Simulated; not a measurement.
Cs2SnI6 in space group Fm-3m (No. 225; I on 24e, Cs on 8c, Sn on 4a) at seven volumes, plane-wave PAW r²SCAN, atoms relaxed at each in a fixed cubic cell. One row is withheld.

| V (Å³/atom) | P (GPa) | gap on the k-mesh (eV) |
|---|---|---|
| 41.945 | 1.34 | 0.20 |
| 43.327 | 0.78 | 0.28 |
| 44.710 | 0.34 | 0.37 |
| 46.093 | 0.00 | 0.46 |
| 47.476 | ? | ? |
| 48.859 | -0.47 | 0.62 |
| 50.241 | -0.63 | 0.69 |

Problem. Fit the shown pressures and predict the withheld one.

Solution. P = (3/2)B₀(x^(7/2) − x^(5/2))[1 + (3/4)(B′ − 4)(x − 1)] with x = (V₀/V)^(2/3). Least squares on the six rows gives V₀ = 46.086 Å³/atom, B₀ = 10.1 GPa, B′ = 7.44. At V = 47.476, x = 0.9804 and P = -0.27 GPa. The run itself gave -0.27 GPa.

Problem. Do the same for the gap.

Solution. A parabola in y = ln(V/V₀) gives E_g = 0.46 + (2.8)y + (0)y² eV; at y = 0.0297 that is 0.54 eV. The run gave 0.54 eV.

The r²SCAN relaxation kept the symmetry of its start; of distortions, only those at the zone centre were tested. Scalar-relativistic: spin–orbit coupling is off unless named, which matters more the heavier the elements.

Potentials: the later of the program's two PAW sets.
